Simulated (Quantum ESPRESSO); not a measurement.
Field gradients of MgScAlH₈ from the PAW reconstruction of the field gradient on a scalar-relativistic PBE ground state (a modified build of Quantum ESPRESSO, JTH datasets), 30 Ha, k-mesh 5×5×4 through Γ:

```xyz
11
Lattice="5.3709 0.0000 0.0000 -2.6854 4.6513 0.0000 0.0000 0.0000 6.3003" Properties=species:S:1:pos:R:3 pbc="T T T"
Mg     0.0000     0.0000     0.0656
Sc     0.0000     3.1009     4.3521
Al     2.6854     1.5504     1.7995
H      4.0088     0.7864     1.2276
H     -1.4158     3.9183     5.2207
H      2.6854     3.0785     1.2276
H      0.0000     1.4660     5.2207
H      1.3621     0.7864     1.2276
H      1.4158     3.9183     5.2207
H      0.0000     3.1009     2.4971
H      2.6854     1.5504     3.4424
```
The cell was made here from a computed Materials Project entry: one of 2 Al replaced by Sc, cell and atoms relaxed (PBE without dispersion, pw.x of Quantum ESPRESSO, symmetry kept). The parent is Mg(AlH4)2 in P-3m1; whether this form has been observed was not checked. The swapped cell is a model, not a known phase. Stability against distortions was not tested. The run has no spin polarisation.

Vzz is the sum of three terms, each taken along its main axis: the smooth valence density, the ions (nucleus and frozen core) with the augmentation charges of all other spheres, and the all-electron minus smooth density in the atom's own sphere. The split hangs on the datasets.  Cores are frozen. Against all-electron runs on small test molecules, this scheme's |Vzz| missed by −11 % on Sc, −7 % on Al, −3 to +1 % on H.

```
site                smooth valence density  ions and other spheres  own sphere  Vzz (a.u.)
------------------  ----------------------  ----------------------  ----------  ----------
Sc (atom 2)                         -0.018                   0.013  (withheld)  (withheld)
Al (atom 3)                         -0.015                   0.006  (withheld)  (withheld)
H1 (atoms 4, 6, 8)                  -0.201                   0.336  (withheld)  (withheld)
H2 (atoms 5, 7, 9)                  -0.387                   0.498  (withheld)  (withheld)
H3 (atom 10)                        -0.267                   0.320  (withheld)  (withheld)
H4 (atom 11)                        -0.081                   0.166  (withheld)  (withheld)
```

Fill in the missing entries.


- Sc (atom 2), own sphere: -0.553
- Sc (atom 2), Vzz (a.u.): -0.558
- Al (atom 3), own sphere: -0.099
- Al (atom 3), Vzz (a.u.): -0.108
- H1 (atoms 4, 6, 8), own sphere: 0.000
- H1 (atoms 4, 6, 8), Vzz (a.u.): 0.135
- H2 (atoms 5, 7, 9), own sphere: 0.000
- H2 (atoms 5, 7, 9), Vzz (a.u.): 0.111
- H3 (atom 10), own sphere: 0.000
- H3 (atom 10), Vzz (a.u.): 0.052
- H4 (atom 11), own sphere: 0.000
- H4 (atom 11), Vzz (a.u.): 0.086
